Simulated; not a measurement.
BeS (P6_422), relaxed and computed with several functionals (plane waves, PAW).

| functional | a (Å) | c (Å) | V (Å³/atom) | gap (eV) | ΔH_f (eV/atom) | B₀ by P(V) fit (GPa) | electron conductivity mass (mₑ) |
|---|---|---|---|---|---|---|---|
| r²SCAN | 3.450 | 7.832 | 13.45 | 3.17 | -0.88 | 104 | 0.41 |
| PBEsol | 3.423 | 7.746 | 13.10 | 2.48 | -0.81 | 105 | 0.38 |
| PBE | 3.452 | 7.811 | 13.43 | 2.66 | -0.75 | 99.6 | 0.43 |

Typed or built starts, not in the databases checked: BeS, P6_422 (Be on 3c, S on 3d). All cells were relaxed under the symmetry of their starts (and spin orders); stability against distortions was not tested throughout.

Potentials: the earlier of the program's two PAW sets. The files were generated under PBE; for other functionals the program regenerates the frozen cores, and for LDA and PBEsol the local potential too.

The program is a plane-wave DFT code.

Formation energies count from the lowest solids of the elements computed at the same level, not from gases.
